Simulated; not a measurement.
ZrO2:
```
ZrO2
1.0
   10.20614     0.00000     0.00000
    0.00000     3.42690     0.00000
    0.00000     0.00000     3.76608
Zr O
4 8
Direct
  0.88112   0.75000   0.75048
  0.11888   0.25000   0.24952
  0.61888   0.25000   0.25048
  0.38112   0.75000   0.74952
  0.21653   0.75000   0.40478
  0.78347   0.25000   0.59522
  0.28347   0.25000   0.90478
  0.71653   0.75000   0.09522
  0.47440   0.75000   0.25991
  0.52560   0.25000   0.74009
  0.02560   0.25000   0.75991
  0.97440   0.75000   0.24009
```

Relaxed with LDA.

Problem. Decompose the optical modes at the zone centre into irreducible representations, and say which are infrared and Raman allowed.

Solution. Point group mmm: Γ_opt = 6Ag + 3Au + 3B1g + 5B1u + 6B2g + 2B2u + 3B3g + 5B3u. Infrared: B1u, B2u, B3u. Raman: Ag, B1g, B2g, B3g.

Problem. Assign frequencies (DFPT, DFT-LDA with PAW potentials; without the LO–TO term).

Solution. B3g 108, Ag 117, B3u 122, Au 123, B1u 159, B1g 161, Ag 189, B2g 206, B1u 240, B2g 242, B2u 261, Au 263, B3u 300, Ag 336, Ag 343, B2g 379, B3g 421, B2u 433, B3u 434, B1u 438, B1g 458, B2g 463, B3g 469, B3u 487, B1u 525, Ag 575, Au 577, B1g 578, B2g 635, Ag 642, B1u 643, B3u 683, B2g 740 cm⁻¹.

Subscripts of B labels follow the axes of the standard setting.

Space group Pnma. The workflow started from a Materials Project entry (that database holds measured and hypothetical structures alike); the Crystallography Open Database copy checked does not list it. It is not the phase usual at ambient conditions (space group No. 14). The LDA relaxation kept the symmetry of its start; phonons on a q-mesh show no instability. No spin polarisation was allowed.

Potentials: the later of the program's two PAW sets.
